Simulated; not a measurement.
## RaSi₂ (space group P-3m1, from a cell of BaSi2)

The computed numbers are results of PBE, scalar-relativistic (no spin polarisation) in a plane-wave PAW code at 600 eV, Γ-centred 10×10×6 mesh, 0.05 eV Gaussian smearing. The datasets are the program's generated set soft_2.

Space group P-3m1 (No. 164). a = 4.100 Å, b = 4.100 Å, c = 5.608 Å, α = 90.00°, β = 90.00°, γ = 120.00°
```tsv
atom	site	symmetry	x	y	z
Ra	1a	-3m.	0.0000	0.0000	0.0000
Si	2d	3m.	0.3333	0.6667	0.4356
```

The structure was built from a prototype; whether the compound forms in it isn't claimed.

**Question.** Which orbitals carry the states at the Fermi level, and how many states are there?

**Answer.** Within 0.1 eV of it: Si 3p 73 %, Si 3s 16 %, Ra 7s 9 % (shares among the projected shells, which hold 71 % of the states there). The density of states at the Fermi level is about 0.86 states/eV per cell, averaged over 0.3 eV.

Density of states (tetrahedra, averaged over 0.3 eV; states/eV per cell of 3 atoms; energy in eV from the Fermi level; projections on Löwdin-orthogonalised atomic orbitals, summed over sites):

```tsv
E	total	Si 3p	Si 3s	Ra 7s	Ra 6p	Ra 6s
-6.70	0.83	0.34	0.44	0.01	0.03	0.00
-6.40	0.61	0.26	0.32	0.01	0.02	0.00
-6.10	0.52	0.22	0.27	0.00	0.01	0.00
-5.80	0.44	0.19	0.23	0.00	0.01	0.00
-5.50	0.40	0.18	0.21	0.00	0.01	0.00
-5.20	0.35	0.16	0.18	0.01	0.01	0.00
-4.90	0.37	0.16	0.18	0.01	0.01	0.00
-4.60	0.58	0.29	0.21	0.06	0.01	0.01
-4.30	0.56	0.37	0.13	0.03	0.01	0.01
-4.00	0.70	0.55	0.09	0.02	0.02	0.01
-3.70	0.99	0.85	0.08	0.02	0.03	0.01
-3.40	1.65	1.39	0.10	0.07	0.04	0.02
-3.10	1.94	1.65	0.11	0.07	0.05	0.02
-2.80	2.07	1.83	0.07	0.04	0.06	0.01
-2.50	3.08	2.69	0.10	0.08	0.12	0.01
-2.20	1.65	1.42	0.06	0.06	0.05	0.00
-1.90	1.00	0.88	0.03	0.03	0.02	0.00
-1.60	0.86	0.69	0.05	0.04	0.02	0.00
-1.30	1.38	1.02	0.09	0.09	0.04	0.00
-1.00	1.36	0.95	0.09	0.10	0.03	0.00
-0.70	1.42	0.90	0.09	0.16	0.02	0.00
-0.40	1.19	0.72	0.09	0.13	0.02	0.00
-0.10	0.95	0.52	0.10	0.07	0.01	0.00
0.20	0.74	0.34	0.11	0.03	0.00	0.00
0.50	0.95	0.39	0.17	0.03	0.01	0.00
0.80	1.38	0.57	0.27	0.05	0.01	0.00
1.10	1.87	0.66	0.31	0.20	0.01	0.00
1.40	2.13	0.69	0.27	0.33	0.01	0.00
1.70	2.36	0.83	0.24	0.39	0.01	0.00
2.00	2.58	0.91	0.17	0.38	0.01	0.01
2.30	2.79	0.87	0.15	0.27	0.01	0.01
2.60	3.18	0.90	0.16	0.12	0.01	0.00
2.90	3.79	1.01	0.21	0.10	0.02	0.00
3.20	3.14	0.99	0.14	0.09	0.02	0.00
3.50	3.04	0.98	0.14	0.06	0.02	0.00
3.80	2.12	0.64	0.11	0.04	0.01	0.00
4.10	1.82	0.48	0.10	0.04	0.01	0.00
```

These numbers lack spin–orbit coupling.

Timing: the PBE single point behind this (3 atoms in its input) took 52 s of wall time on 2 threads (processor not recorded). The command was `dft run input.yaml --threads 2 --pin off --max-ram 3072MiB --backend cpu --events-out ev --progress --plain --runs-dir out`. The program was a development build.
